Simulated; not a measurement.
Input:

AgI:
```yaml
crystal:
  lattice:
    - [-2.08622, 2.08622, 2.94881]
    - [2.08622, -2.08622, 2.94881]
    - [2.08622, 2.08622, -2.94881]
  atoms:
    - { symbol: Ag, position: [0.00000, 0.00000, 0.00000] }
    - { symbol: I, position: [0.50000, 0.50000, 0.00000] }
```

This is the LDA-relaxed structure.

Question: All from LDA in a plane-wave PAW code, unless another level is named. Give the electronic dielectric constant ε∞ (DFPT).

Answer: 8.75.

Question: Give the Born charges (a third of the trace).

Answer: Ag +1.66, I -1.66 e.

Question: Predict the static dielectric constant ε0 (ions relaxed, cell fixed).

Answer: 16.9.

Space group Fm-3m (rock salt). This is a known high-pressure phase of the composition, computed here at zero pressure and temperature. The LDA relaxation started from an orthorhombic (Pnma) cell and ended in rock salt, with a tiny residual tetragonal strain; phonons on a q-mesh show weakly imaginary modes. The run is not spin-polarised. The volume moved by -16 % from the start of the relaxation. Scalar-relativistic: spin–orbit coupling is off unless named, which matters more the heavier the elements.

Potentials: the later of the program's two PAW sets.
